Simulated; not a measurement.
Computed properties of CaSi3Pt

CaSi3Pt:
```cif
data_CaPtSi3
_chemical_formula_sum 'Ca1 Si3 Pt1'
_space_group_name_H-M_alt 'P 1'
_space_group_IT_number 1
_cell_length_a 5.78216
_cell_length_b 5.78216
_cell_length_c 5.78216
_cell_angle_alpha 136.796
_cell_angle_beta 136.796
_cell_angle_gamma 62.753
loop_
_space_group_symop_operation_xyz
  'x, y, z'
loop_
_atom_site_label
_atom_site_type_symbol
_atom_site_fract_x
_atom_site_fract_y
_atom_site_fract_z
_atom_site_occupancy
Ca1 Ca 0.00214 0.00214 0.00000 1
Si1 Si 0.40185 0.40185 0.00000 1
Si2 Si 0.26170 0.76170 0.50000 1
Si3 Si 0.76170 0.26170 0.50000 1
Pt1 Pt 0.64403 0.64403 0.00000 1
```

Space group I4mm (No. 107); conventional cell a = 4.2575 Å, b = 4.2575 Å, c = 9.8732 Å, α = 90.00°, β = 90.00°, γ = 90.00°.

Method: PBE in a plane-wave PAW code. The cell and atoms are relaxed at this level. Other levels are named where they apply.

Cell and energy:

| Item | Value |
|---|---|
| Volume per atom | 17.90 Å³ |
| Density | 5.93 g/cm³ |
| Formation energy from the elements (no fitted shifts) | -0.65 eV/atom |

Electronic structure:

| Item | Value |
|---|---|
| Electronic character | metallic (no gap) |
| Density of states at the Fermi level | 0.30 states/eV per atom (mean over ±0.08 eV) |
| Gap with spin–orbit coupling | none (metallic) |

Mechanics:

| Quantity | Value |
|---|---|
| Bulk modulus (Birch–Murnaghan fit) | 102 GPa |
| Pressure derivative B′ | 4.3 |

Phonons:

| Item | Result |
|---|---|
| Highest zone-centre frequency | 381 cm⁻¹ |
| Zone-centre stability | no imaginary mode at Γ |

Charges:

| Item | Value |
|---|---|
| Bader charges | Ca +1.37, Si -0.15 to +0.33, Pt -1.89 e |

The first step of the workflow began from a Materials Project structure, measured or hypothetical; the Crystallography Open Database copy checked does not list it. Whether it is the stable phase at ambient conditions was not checked. The PBE relaxation kept the symmetry of its start. No spin polarisation was allowed. As this level gives no gap, phonon frequencies hold no LO–TO term and depend on the k-mesh and smearing (Fermi–Dirac, 0.1 eV here). The references are the lowest solids computed at this level, not always the standard phases. Scalar-relativistic: spin–orbit coupling is off unless named, which matters more the heavier the elements.

Potentials: the later of the program's two PAW sets.
